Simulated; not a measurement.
A starting guess for Re:

```xyz
2
Lattice="2.7600 0.0000 0.0000 -1.3800 2.3902 0.0000 0.0000 0.0000 4.4574" Properties=species:S:1:pos:R:3 pbc="T T T"
Re     0.0000     1.5935     3.3430
Re     1.3800     0.7967     1.1143
```

Problem. What pressure does the unnamed program at the r²SCAN+D4 level (PAW) find here?

Solution. -2.1 GPa.

Problem. Cell and atoms are relaxed under the start's symmetry. What changes?

Solution. The volume shrinks by 0.5 % and the energy changes by -1 meV/atom; space group P6_3/mmc. Structure at the end of this first relaxation, on a 14×14×8 k-mesh:
```xyz
2
Lattice="2.7522 0.0000 0.0000 -1.3761 2.3834 0.0000 0.0000 0.0000 4.4593" Properties=species:S:1:pos:R:3 pbc="T T T"
Re     0.0000     1.5890     3.3445
Re     1.3761     0.7945     1.1148
```

Symmetry was held in the r²SCAN+D4 relaxation. No spin polarisation was allowed. The pairwise dispersion correction was not fitted to metals. Spin–orbit coupling is left out wherever it is not named.

Potentials: the later of the program's two PAW sets.
